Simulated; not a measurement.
## CsCl-type RaSe

Method: PBE, scalar-relativistic; no spin polarisation; PAW, 600 eV, 8×8×8 k-mesh, Gaussian smearing of 0.05 eV; PAW files: the program's generated set soft_2.

```
CELL_PARAMETERS angstrom
4.09330 0.00000 0.00000
0.00000 4.09330 0.00000
0.00000 0.00000 4.09330
ATOMIC_POSITIONS crystal
Ra 0.00000 0.00000 0.00000
Se 0.50000 0.50000 0.50000
```

This is a trial structure: the heavier alkaline earths' oxides and chalcogenides take the rock-salt structure.

The cell above was scaled in volume, its shape and atoms being fixed by the lattice's symmetry. Energies are counted from the cell above.

The cell is relaxed to zero pressure at this level.

```csv
V (Å³/atom),ΔE (meV/atom),P from the stress (GPa)
32.406,13.12,2.34
32.920,6.77,1.63
33.606,1.65,0.78
34.292,0.00,0.01
34.978,1.46,-0.68
35.663,5.72,-1.30
36.692,16.74,-2.11
37.721,32.57,-2.80
```

**Question.** Do the energies and the pressures agree? Compare −ΔE/ΔV between neighbouring points (1 meV/Å³ = 0.1602 GPa) with the mean of their pressures.

**Answer.** 
```json
{"interval (Å³/atom)": "32.41 to 32.92", "−ΔE/ΔV (GPa)": "2.0", "mean P (GPa)": "2.0"}
{"interval (Å³/atom)": "32.92 to 33.61", "−ΔE/ΔV (GPa)": "1.2", "mean P (GPa)": "1.2"}
{"interval (Å³/atom)": "33.61 to 34.29", "−ΔE/ΔV (GPa)": "0.4", "mean P (GPa)": "0.4"}
{"interval (Å³/atom)": "34.29 to 34.98", "−ΔE/ΔV (GPa)": "-0.3", "mean P (GPa)": "-0.3"}
{"interval (Å³/atom)": "34.98 to 35.66", "−ΔE/ΔV (GPa)": "-1.0", "mean P (GPa)": "-1.0"}
{"interval (Å³/atom)": "35.66 to 36.69", "−ΔE/ΔV (GPa)": "-1.7", "mean P (GPa)": "-1.7"}
{"interval (Å³/atom)": "36.69 to 37.72", "−ΔE/ΔV (GPa)": "-2.5", "mean P (GPa)": "-2.5"}
```
They differ by 0.01 GPa at most.

**Question.** What do the two routes give for V0, B0 and B0′?

**Answer.** A third-order Birch–Murnaghan fit of the energies: V0 = 34.30 Å³/atom, B0 = 36 GPa, B0′ = 4.4. A polynomial of P in ln V, with B = −dP/d ln V at P = 0: V0 = 34.30 Å³/atom, B0 = 36 GPa, B0′ = 4.4.

B0·V0 = 36.3 GPa × 34.30 Å³ = 7.77 eV/atom sets the scale: near the minimum ΔE ≈ ½ B0 V0 x², with x = V/V0 − 1, and a pressure of 0.4 GPa squeezes the volume by about 1 %. At the ends of the curve: x = −5.5 % predicts 11.8 meV/atom and the run gives 13.1; x = +10.0 % predicts 38.7 meV/atom and the run gives 32.6. Compression costs more and expansion less than the parabola says, since the crystal stiffens as it shrinks; B0′ measures that.

 Spin–orbit coupling, which matters for such heavy elements, is left out.

Time and hardware: 8 of the runs behind this (PBE single point; inputs of 2 atoms) took 4.7 to 25 s of wall time each (median 5.3 s), on 2 threads (processor not recorded). The program was a development build.
